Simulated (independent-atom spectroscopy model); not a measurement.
# Angle-resolved photoemission from 0.44 nm BaTiO₃ on Si

Simulated: angle-resolved photoelectron peak ratio of a uniform film on a substrate, with effective attenuation lengths from TPP-2M inelastic mean free paths (nominal band gaps) corrected for elastic scattering by the single-scattering albedo, Dirac-Hartree-Slater cross sections, magic-angle geometry in the dipole approximation. Angles are from the surface normal. Film BaTiO₃ (5.42 g/cm³) on Si (2.33 g/cm³), photon energy 1486.7 eV, peaks Ba 3d5/2 (film) and Si 2s (substrate).

Attenuation lengths: 1.24 nm for the film peak in the film, 2.10 nm for the substrate peak in the film and 2.75 nm in the substrate.

The ratio is R = R∞·[1 − exp(−d/(L_f cos θ))]/exp(−d/(L_s cos θ)), with L_f and L_s the first two lengths and R∞ = 3.346 the ratio of the bulk signals, which holds the third.

```tsv
emission angle (°)	film/substrate ratio
0	1.23
10	1.25
20	1.32
30	1.44
40	1.63
45	1.78
50	1.97
55	2.23
```
